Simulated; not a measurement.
The relaxed structure here is a generated cell of TiC: the first start was made by placing the elements on the sites of a structure type, and the end was not matched to a known phase here, so it may be hypothetical. Known forms of TiC include space group No. 225.

One stationary structure of TiC. Level of theory: PBE (plane waves to 420 eV, PAW, scalar-relativistic).

```
CELL_PARAMETERS angstrom
      0.00000     2.75765     2.75765
      2.75765     0.00000     2.75765
      2.75765     2.75765     0.00000
ATOMIC_POSITIONS crystal
  Ti 0.75000 0.75000 0.75000
  Ti 0.50000 0.50000 0.50000
  C  0.00000 0.00000 0.00000
  C  0.25000 0.25000 0.25000
```

### Question
Find the space group and the Wyckoff positions (tolerance 0.01 Å).

### Answer
Space group Fd-3m, origin choice 1 (No. 227); a = b = c = 5.5153 Å, α = β = γ = 90.00°

| atom | site | symmetry | x | y | z |
|---|---|---|---|---|---|
| Ti | 8a | -43m | 0.0000 | 0.0000 | 0.0000 |
| C | 8b | -43m | 0.5000 | 0.5000 | 0.5000 |

This is the AFLOW prototype AB_cF16_227_a_b (B32, as in NaTl).

### Question
Give the shortest distances between elements (the closest pairs, up to four, under 3.6 Å).

### Answer
Ti–Ti 2.39 Å; C–Ti 2.39 Å; C–C 2.39 Å.

```json
{
  "volume_per_atom": "10.49 Å³",
  "band_gap": "zero (metallic)",
  "Density of states at the Fermi level": "about 0.80 states/eV/atom (0.05 eV Fermi–Dirac broadening, 15×15×15 k-mesh)"
}
```

The run was done without spin polarisation, so it does not test for magnetism.

The run could not lower the symmetry of its start; a shaken copy of this end point relaxes with PBE to Cmc2₁ (No. 36), 2.15 eV/atom lower.
